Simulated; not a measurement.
Task: SrAg2Ge2 in space group I4/mmm (No. 139; Sr on 2a, Ag on 4d, Ge on 4e) is relaxed with r²SCAN (plane waves, PAW). What lattice parameters of the conventional cell result?

Result: a = 4.456 Å, c = 10.824 Å.

Task: Give the free coordinates with the occupied sites.

Result: In one choice of origin and axes:

```csv
atom,site,symmetry,x,y,z
Sr,2a,4/mmm,0.0000,0.0000,0.0000
Ag,4d,-4m2,0.0000,0.5000,0.2500
Ge,4e,4mm,0.0000,0.0000,0.3868
```

Task: Is it a metal or does it have a gap at this level?

Result: No gap at this level.

The workflow started from a Materials Project entry (that database holds measured and hypothetical structures alike); the Crystallography Open Database files this formula in space group No. 139, but the cells were not matched. Its standing as an ambient phase is unchecked. Symmetry was held in the r²SCAN relaxation; its stability against distortions is not shown here. No spin polarisation was allowed. Spin–orbit coupling is left out wherever it is not named.

Potentials: the later of the program's two PAW sets.
